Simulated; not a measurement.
SnTe:
```cif
data_SnTe
_chemical_formula_sum 'Sn1 Te1'
_space_group_name_H-M_alt 'P 1'
_space_group_IT_number 1
_cell_length_a 4.41127
_cell_length_b 4.41127
_cell_length_c 4.41127
_cell_angle_alpha 59.971
_cell_angle_beta 59.971
_cell_angle_gamma 59.971
loop_
_space_group_symop_operation_xyz
  'x, y, z'
loop_
_atom_site_label
_atom_site_type_symbol
_atom_site_fract_x
_atom_site_fract_y
_atom_site_fract_z
_atom_site_occupancy
Sn1 Sn 0.24799 0.24799 0.24799 1
Te1 Te 0.75201 0.75201 0.75201 1
```

This is the LDA-relaxed structure.

Question: All from LDA (plane waves, PAW), unless another level is named. Give the electronic character.

Answer: no gap, with almost no states at the Fermi level (zero-gap or semimetallic).

Question: What about the formation energy from the elements (no fitted shifts)?

Answer: -0.27 eV/atom.

Space group R3m (nearly rock salt). The cell lies within 0.15 Å of space group Fm-3m (rock salt), so the lower symmetry may be a remainder of the relaxation. Symmetry was held in the LDA relaxation; of distortions, only those at the zone centre were tested. The references are the lowest solids computed at this level, not always the standard phases. Scalar-relativistic: spin–orbit coupling is off unless named, which matters more the heavier the elements.

Potentials: the later of the program's two PAW sets.
